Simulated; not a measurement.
A starting guess for K:

```xyz
1
Lattice="-2.6150 2.6150 2.6150 2.6150 -2.6150 2.6150 2.6150 2.6150 -2.6150" Properties=species:S:1:pos:R:3 pbc="T T T"
K      0.0000     0.0000     0.0000
```

Q: What pressure does plane-wave PAW r²SCAN find here?

A: 0.3 GPa.

Q: Cell and atoms are relaxed under the start's symmetry. What changes?

A: The volume grows by 6.2 % and the energy changes by -4 meV/atom; space group Im-3m. Structure at the end of this first relaxation, on a coarse k-mesh:
```xyz
1
Lattice="-2.6681 2.6681 2.6681 2.6681 -2.6681 2.6681 2.6681 2.6681 -2.6681" Properties=species:S:1:pos:R:3 pbc="T T T"
K      0.0000     0.0000     0.0000
```

Symmetry was held in the r²SCAN relaxation.

Potentials: the earlier of the program's two PAW sets. The files were generated under PBE; for other functionals the program regenerates the frozen cores, and for LDA and PBEsol the local potential too.
